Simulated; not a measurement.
Input, command and steps of a relaxation.

```yaml
crystal:
  lattice:
    - [0.0, -4.6833057397, 4.6833057397]
    - [4.6833057397, -4.6833057397, 0.0]
    - [4.6833057397, 0.0, 4.6833057397]
  atoms:
    - { symbol: K, position: [0.0, 0.0, 0.0] }
    - { symbol: K, position: [0.25, 0.25, 0.25] }
    - { symbol: K, position: [0.5, 0.5, 0.5] }
    - { symbol: Li, position: [0.75, 0.75, 0.75] }
basis:
  ecutwfc: 420
kpoints:
  mp_grid: { grid: [10, 10, 10] }
hamiltonian:
  xc: pbe
  dispersion: d3bj
scf:
  occupations: { method: gaussian, width: 0.1 }
output:
  forces: true
  stress: true
  eigenvalues: true
relax:
  adjacent_minimum: "off"
  f_tol: 0.015
  max_steps: 60
  cell: { stress_tol: 0.15 }
```

```bash
dft run input.yaml --threads 1 --pin off --max-ram 2560MiB --backend cpu --events-out ev --progress --plain --runs-dir out
```

These are results of DFT PBE+D3(BJ), scalar-relativistic, plane waves, PAW, not measurements.

Of 4 frames 3 are shown, positions in Å and forces in eV/Å; the SCF threshold varies from step to step. Steps run on the plane waves of an earlier cell, with a Pulay correction in the pressure. The basis is chosen afresh for the last frame, the zero of the energies, and at times for earlier ones too; energy and pressure step there, also at an unchanged geometry.

```xyz
4
Lattice="0.0000 -4.6833 4.6833 4.6833 -4.6833 0.0000 4.6833 0.0000 4.6833" Properties=species:S:1:pos:R:3:forces:R:3 pbc="T T T" step=1 free_energy_over_end_meV_per_atom=1.87 pressure_GPa=0.26
K     0.0000    0.0000    0.0000    0.0000    0.0000    0.0000
K     2.3417   -2.3417    2.3417    0.0000    0.0000    0.0000
K     4.6833   -4.6833    4.6833    0.0000    0.0000    0.0000
Li    7.0250   -7.0250    7.0250    0.0000    0.0000    0.0000
4
Lattice="0.0000 -4.6997 4.6997 4.6997 -4.6997 0.0000 4.6997 0.0000 4.6997" Properties=species:S:1:pos:R:3:forces:R:3 pbc="T T T" step=2 free_energy_over_end_meV_per_atom=1.11 pressure_GPa=0.19
K     0.0000    0.0000    0.0000    0.0000    0.0000    0.0000
K     2.3499   -2.3499    2.3499    0.0000    0.0000    0.0000
K     4.6997   -4.6997    4.6997    0.0000    0.0000    0.0000
Li    7.0496   -7.0496    7.0496    0.0000    0.0000    0.0000
4
Lattice="0.0000 -4.7525 4.7525 4.7525 -4.7525 0.0000 4.7525 0.0000 4.7525" Properties=species:S:1:pos:R:3:forces:R:3 pbc="T T T" step=4 free_energy_over_end_meV_per_atom=0.00 pressure_GPa=0.01
K     0.0000    0.0000    0.0000    0.0000    0.0000    0.0000
K     2.3762   -2.3762    2.3762    0.0000    0.0000    0.0000
K     4.7525   -4.7525    4.7525    0.0000    0.0000    0.0000
Li    7.1287   -7.1287    7.1287    0.0000    0.0000    0.0000
```

Time: 19 s on 1 thread of Intel(R) Xeon(R) 6975P-C (Granite Rapids), on a shared host, peak memory 0.58 GiB.